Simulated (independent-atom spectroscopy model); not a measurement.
k-ratios are calculated against notional pure-element standards by Monte Carlo with 8000 tracks; absorption is included, secondary fluorescence is not, and H to Be give no line.

Question: At 15 keV and take-off angle 52.5° a compound of density 7.402 g/cm³ gives the k-ratios Yb Lα 0.377, Pb Mα 0.175, Se Lα 0.345. It holds only these elements. What is its simplest formula?

Answer: The composition follows by iterating the matrix correction: Yb₂PbSe₄, with mass fractions Yb 39.8 %, Pb 23.8 %, Se 36.3 %. The matrix corrections, mass fraction over k-ratio, are Yb 1.06, Pb 1.36, Se 1.05; the escaping fractions of the generated X-rays are Yb 0.97, Pb 0.66, Se 0.70.

Run: 0.64 s of CPU time on 1 thread of Intel(R) Xeon(R) Processor @ 2.60GHz (shared host), peak memory 0.87 GiB. The time includes the standards where they had not yet been cached.
